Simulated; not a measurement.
Monolayer Mg (P4/mbm in the vacuum cell, 4 atoms; Mg with 5 neighbours) is relaxed with the unnamed program at the PBE level (PAW). What in-plane lattice and thickness result?

a = 5.844 Å; 0.00 Å between the outermost nuclei.

Electronic character: metallic. Work function: 3.52 eV.

The layer was typed in or built on a layer type; whether it exists free-standing was not checked. It is flat by the symmetry kept. Symmetry was held in the PBE relaxation; whether a distortion lowers the energy is not shown.

Potentials: the later of the program's two PAW sets.
